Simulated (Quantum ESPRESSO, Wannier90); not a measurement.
**Tight-binding from DFT: WS₂ monolayer**

```yaml
crystal:
  lattice:
    - [3.18422, 0.00000, 0.00000]
    - [-1.59211, 2.75762, 0.00000]
    - [0.00000, 0.00000, 17.11998]
  atoms:
    - { symbol: W, position: [0.66667, 0.33333, 0.00000] }
    - { symbol: S, position: [0.33333, 0.66667, 0.90888] }
    - { symbol: S, position: [0.33333, 0.66667, 0.09112] }
```

Cell from Materials Project (mp-224), symmetrised, no further relaxation. Level: PBEsol, spinors with spin-orbit coupling; pw.x of Quantum ESPRESSO at 60 Ry with PseudoDojo potentials, 12×12×1 k-points, Wannier90. Density: 12×12×1 mesh, cold smearing 0.01 Ry. The layer is cut from the bulk entry, unrelaxed, and repeats every 17.1 Å along c.

The model has 22 functions (hydrogen-like W: d; S: p), is frozen up to 4.3 eV relative to the valence-band maximum and follows pw.x to 0.4 meV rms, 2.4 meV at worst, for states up to 2.5 eV relative to the valence-band maximum; higher states were not compared on the path.

Task: How large is the Berry curvature Ω_z (Ω = ∇×A, A = i⟨u|∇u⟩), summed over the model's filled bands (both spins), along the path Γ–M–K–Γ?

Result: It peaks at -26 Å² at K, and has the opposite sign at −k.

```
k1        k2  Ω_z (Å²)
-----  -----  --------
0.000  0.000      0.00
0.038  0.000      0.02
0.096  0.000      0.00
0.135  0.000     -0.01
0.192  0.000     -0.02
0.231  0.000     -0.01
0.288  0.000      0.03
0.327  0.000      0.05
0.385  0.000      0.07
0.423  0.000      0.10
0.462  0.000      0.09
0.489  0.022     -0.61
0.467  0.067     -1.73
0.433  0.133     -3.07
0.411  0.178     -4.52
0.378  0.244    -10.38
0.356  0.289    -19.10
0.322  0.322    -23.80
0.300  0.300    -12.90
0.267  0.267     -4.29
0.244  0.244     -2.94
0.222  0.222     -3.10
0.189  0.189     -3.96
0.167  0.167     -4.04
0.133  0.133     -3.56
0.111  0.111     -2.83
0.078  0.078     -1.25
0.056  0.056     -0.47
0.022  0.022     -0.02
0.000  0.000      0.00
```
